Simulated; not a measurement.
Relaxation: CeP2Ir2

input.yaml:

```yaml
crystal:
  lattice:
    - [0.0, 5.174956, 3.321043]
    - [0.0, -5.174956, 3.321043]
    - [5.873484, 0.0, -3.321043]
  atoms:
    - { symbol: Ir, position: [0.74566, 0.49566, 0.99132] }
    - { symbol: Ir, position: [0.00434, 0.75434, 0.50868] }
    - { symbol: Ir, position: [0.25434, 0.50434, 0.00868] }
    - { symbol: Ir, position: [0.99566, 0.24566, 0.49132] }
    - { symbol: P, position: [0.697, 0.803, 0.25] }
    - { symbol: P, position: [0.053, 0.447, 0.25] }
    - { symbol: P, position: [0.303, 0.197, 0.75] }
    - { symbol: P, position: [0.947, 0.553, 0.75] }
    - { symbol: Ce, position: [0.375, 0.125, 0.25] }
    - { symbol: Ce, position: [0.625, 0.875, 0.75] }
kpoints:
  mp_grid: { grid: [4, 4, 4], shift: [0, 0, 0] }
magnetization:
  spin_polarized: false
scf:
  occupations: { method: fermi_dirac, width: 0.012 }
  lower_state_search: "off"
hamiltonian:
  pseudopotentials: { kind: paw }
  xc: pbe
basis:
  ecutwfc: 420
  fft_grid_basis: typed
relax:
  max_steps: 60
  cell: { p_target: 0.0 }
  f_tol: 0.03
output:
  forces: true
  stress: true
  eigenvalues: true
  bader: true
  populations: true
  elf: true
  write_potential: true
  volumetric_format: npy
  dos:
    e_range: [-12, 8]
    de: 0.05
    projected: { site_lists: { Ce: [Ce], Ir: [Ir], P: [P] } }
  write_density: true
checkpoint:
  read: saved_state
```

Launch command:

```bash
dft run input.yaml --threads 2 --pin off --max-ram 2560MiB --backend cpu --events-out ev --progress --plain --runs-dir out
```

Origin of the cell: a known structure type with other elements, at an estimated volume, so it need not be a known compound.

The saved state is a converged single point of the same cell.

Steps («new basis» is an SCF on plane waves selected anew at the same cell):

| step | ΔF (meV/atom) | max force component (eV/Å) | P (GPa) | volume (Å³) | SCF iterations | step was |
| --- | --- | --- | --- | --- | --- | --- |
| 1 | 0.0 | 0.509 | -7.48 | 201.89 | 8 | accepted |
| 2 | -73.2 | 0.376 | 0.62 | 188.57 | 10 | accepted |
| 3 | -77.4 | 1.328 | 4.19 | 184.95 | 9 | accepted |
| 4 | -100.6 | 0.308 | 0.05 | 189.60 | 8 | accepted |
| 5 | -118.3 | 0.271 | -1.02 | 191.75 | 9 | accepted |
| 6 | -122.7 | 0.108 | 0.04 | 191.20 | 9 | accepted |
| 7 | -126.1 | 0.117 | -1.23 | 191.80 | 8 | accepted |
| 8 | -125.5 | 0.133 | 1.89 | 188.25 | 8 | rejected |
| 9 | -127.1 | 0.027 | -0.06 | 190.40 | 12 | accepted |
| 10 | -127.2 | 0.005 | -0.04 | 190.27 | 9 | accepted |
| 11 | -127.2 | 0.006 | 0.02 | 190.17 | 9 | accepted |
| 12 | -127.2 | 0.007 | 0.06 | 190.17 | 7 | new basis |
| 13 | -127.2 | 0.001 | 0.00 | 190.20 | 7 | accepted |
| 14 | -127.2 | 0.001 | 0.00 | 190.20 | 7 | new basis |

Before:

Space group Fddd (No. 70); the run's cell has a = 6.149 Å, b = 6.149 Å, c = 6.747 Å, α = 105.42°, β = 105.42°, γ = 114.62°. Shortest distances: Ir–P 2.31 Å, Ir–Ir 3.04 Å, Ce–P 3.33 Å, Ce–Ir 3.39 Å, P–P 3.55 Å.

After:

Space group Fddd (No. 70); the run's cell has a = 6.424 Å, b = 6.424 Å, c = 6.133 Å, α = 109.04°, β = 109.04°, γ = 112.16°. Shortest distances: Ir–P 2.23 Å, Ir–Ir 2.72 Å, Ce–P 3.15 Å, P–P 3.31 Å, Ce–Ir 3.41 Å.

```xyz
10
Lattice="0.0000 5.3306 3.5850 0.0000 -5.3306 3.5850 4.9763 0.0000 -3.5850" Properties=species:S:1:pos:R:3 pbc="T T T"
Ir    4.8625    1.3326    0.8962
Ir    2.6020   -3.9979    0.8962
Ir    0.1138   -1.3326    2.6887
Ir    2.3744    3.9979    2.6887
P     1.2441   -0.6261    4.4812
P     1.2441   -2.0391    0.8962
P     3.7322    0.6261   -0.8962
P     3.7322    2.0391    2.6887
Ce    1.2441    1.3326    0.8962
Ce    3.7322   -1.3326    2.6887
```

```
Free energy lowered by  : 127.2 meV/atom
Volume change           : -5.79 %
Final pressure          : 0.00 GPa
Relaxation steps listed : 14
Gap on the mesh         : none (metal)
```

Caveats: f shells without a U or exact exchange are poorly placed; no spin polarisation, so a magnetic state may lie lower; no spin-orbit coupling, though heavy elements are present; the k mesh is coarse if the cell is a metal; the relaxation held the start's symmetry, so the end may be a saddle point.

Time: 3.5 min on 2 threads of Arm Neoverse V2 (shared host), peak memory 0.71 GiB, from a saved density.
